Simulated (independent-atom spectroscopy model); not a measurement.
**X-ray reflectivity of In₂O₃ / Si₃N₄ / SiO₂**

Calculated: specular X-ray reflectivity by Parratt recursion with Névot-Croce roughness and Henke factors; no beam divergence or background; θ is the grazing angle of incidence, not 2θ. Photon energy 8047.8 eV; layers from the top.

```csv
layer,density (g/cm³),thickness (nm),roughness of its top (nm)
In₂O₃,6.46,18.1,0.76
Si₃N₄,3.04,17.2,0.87
SiO₂,2.2,substrate,0.69
```

```
θ (°)  log₁₀ R
 0.08    -0.02
 0.11    -0.02
 0.14    -0.03
 0.17    -0.04
  0.2    -0.05
 0.23    -0.07
 0.26    -0.09
 0.29    -0.12
 0.32    -0.19
 0.35    -0.32
 0.38    -0.66
 0.41    -1.36
 0.44    -1.48
 0.47    -1.44
  0.5    -1.42
 0.53    -1.55
 0.56    -1.96
 0.59    -2.63
 0.62    -2.41
 0.65    -2.24
 0.68    -2.28
 0.71    -2.33
 0.74    -2.43
 0.77    -2.73
  0.8    -3.36
 0.83    -3.28
 0.86    -2.95
 0.89    -2.93
 0.92    -3.05
 0.95    -3.13
 0.98    -3.26
 1.01    -3.62
 1.04    -4.18
 1.07    -3.81
  1.1    -3.56
 1.13    -3.59
 1.16    -3.76
 1.19    -3.87
 1.22    -3.99
 1.25    -4.33
 1.28    -4.79
 1.31    -4.41
 1.34    -4.18
 1.37    -4.23
  1.4    -4.44
 1.43    -4.58
 1.46    -4.67
 1.49    -4.95
 1.52    -5.37
 1.55    -5.07
 1.58    -4.83
 1.61    -4.87
 1.64    -5.11
 1.67    -5.30
  1.7    -5.35
 1.73    -5.55
 1.76    -5.95
 1.79    -5.78
 1.82    -5.51
 1.85    -5.52
```

The reflectivity stays below one half from 0.35° on. Away from its ends the grid shows 7 minima deeper than 0.02 in log₁₀ R, and log₁₀ R is -5.5 at 1.85°.
